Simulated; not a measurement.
NbO:
```cif
data_Nb3O3
_chemical_formula_sum 'Nb3 O3'
_space_group_name_H-M_alt 'Pm-3m'
_space_group_IT_number 221
_space_group_name_Hall '-P 4 2 3'
_cell_length_a 4.23350
_cell_length_b 4.23350
_cell_length_c 4.23350
_cell_angle_alpha 90.000
_cell_angle_beta 90.000
_cell_angle_gamma 90.000
loop_
_atom_site_label
_atom_site_type_symbol
_atom_site_symmetry_multiplicity
_atom_site_Wyckoff_symbol
_atom_site_fract_x
_atom_site_fract_y
_atom_site_fract_z
_atom_site_occupancy
Nb1 Nb 3 c 0.00000 0.50000 0.50000 1
O1 O 3 d 0.00000 0.00000 0.50000 1
```

Relaxed with PBE.

### Question
Which orbitals make up the states near the Fermi level in PBE in a plane-wave PAW code?

### Answer
Within 0.5 eV of the Fermi level: Nb 4d 87 %, O 2p 7 %. Projections are on Löwdin-orthogonalised atomic valence shells; empty p or d shells of many metals are not among them.

### Question
Tabulate the density of states.

### Answer
States/eV per cell of 6 atoms, in 0.25 eV bins, energy from the Fermi level.

| E (eV) | total | Nb 4d | O 2p | Nb 5s |
|---|---|---|---|---|
| -7.85 | 6.49 | 1.64 | 4.43 | 0.26 |
| -7.60 | 5.10 | 1.23 | 3.57 | 0.16 |
| -7.35 | 4.78 | 1.08 | 3.42 | 0.12 |
| -7.10 | 4.70 | 0.97 | 3.46 | 0.09 |
| -6.85 | 4.92 | 0.93 | 3.71 | 0.08 |
| -6.60 | 6.57 | 1.17 | 5.07 | 0.07 |
| -6.35 | 3.95 | 0.53 | 3.19 | 0.05 |
| -6.10 | 3.67 | 0.47 | 3.00 | 0.04 |
| -5.85 | 4.05 | 0.47 | 3.40 | 0.03 |
| -5.60 | 3.65 | 0.44 | 3.08 | 0.03 |
| -5.35 | 3.21 | 0.46 | 2.67 | 0.03 |
| -5.10 | 2.18 | 0.26 | 1.86 | 0.03 |
| -4.85 | 4.30 | 0.33 | 3.86 | 0.05 |
| -4.60 | 3.38 | 0.39 | 2.86 | 0.09 |
| -4.35 | 1.52 | 0.33 | 1.05 | 0.12 |
| -4.10 | 0.61 | 0.42 | 0.02 | 0.15 |
| -3.85 | 0.89 | 0.62 | 0.02 | 0.22 |
| -3.60 | 1.07 | 0.76 | 0.02 | 0.24 |
| -3.35 | 1.45 | 1.17 | 0.04 | 0.21 |
| -3.10 | 2.09 | 1.81 | 0.07 | 0.18 |
| -2.85 | 2.56 | 2.27 | 0.11 | 0.14 |
| -2.60 | 2.63 | 2.35 | 0.13 | 0.10 |
| -2.35 | 2.11 | 1.89 | 0.12 | 0.06 |
| -2.10 | 2.34 | 2.05 | 0.15 | 0.09 |
| -1.85 | 3.15 | 2.74 | 0.21 | 0.13 |
| -1.60 | 2.81 | 2.47 | 0.22 | 0.07 |
| -1.35 | 4.01 | 3.42 | 0.28 | 0.21 |
| -1.10 | 3.62 | 3.06 | 0.21 | 0.24 |
| -0.85 | 0.96 | 0.78 | 0.05 | 0.09 |
| -0.60 | 0.71 | 0.57 | 0.03 | 0.07 |
| -0.35 | 1.87 | 1.62 | 0.08 | 0.10 |
| -0.10 | 2.31 | 2.02 | 0.11 | 0.10 |
| 0.15 | 2.71 | 2.39 | 0.17 | 0.08 |
| 0.40 | 3.53 | 3.00 | 0.39 | 0.06 |
| 0.65 | 5.46 | 4.58 | 0.72 | 0.06 |
| 0.90 | 5.17 | 4.32 | 0.68 | 0.06 |
| 1.15 | 4.38 | 3.58 | 0.61 | 0.07 |
| 1.40 | 4.07 | 3.39 | 0.52 | 0.03 |
| 1.65 | 4.58 | 3.97 | 0.42 | 0.02 |
| 1.90 | 4.73 | 4.08 | 0.54 | 0.01 |
| 2.15 | 3.37 | 2.92 | 0.35 | 0.02 |
| 2.40 | 3.74 | 3.37 | 0.18 | 0.04 |
| 2.65 | 4.28 | 3.77 | 0.20 | 0.05 |
| 2.90 | 4.71 | 3.98 | 0.26 | 0.09 |
| 3.15 | 4.09 | 3.21 | 0.30 | 0.17 |
| 3.40 | 5.05 | 3.92 | 0.42 | 0.23 |
| 3.65 | 4.80 | 3.68 | 0.45 | 0.27 |
| 3.90 | 4.42 | 3.19 | 0.49 | 0.33 |
| 4.15 | 3.96 | 2.46 | 0.59 | 0.48 |
| 4.40 | 2.78 | 1.55 | 0.42 | 0.44 |
| 4.65 | 2.14 | 1.14 | 0.35 | 0.36 |

The workflow started from an entry of the Crystallography Open Database (COD), which files this formula under 3 space groups. Whether it is the stable phase at ambient conditions was not checked. The PBE relaxation kept the symmetry of its start; its stability against distortions is not shown here. No spin polarisation was allowed. With an odd number of electrons in the cell and no spin polarisation, the count alone makes it a metal. Spin–orbit coupling is left out wherever it is not named.

Potentials: the later of the program's two PAW sets.
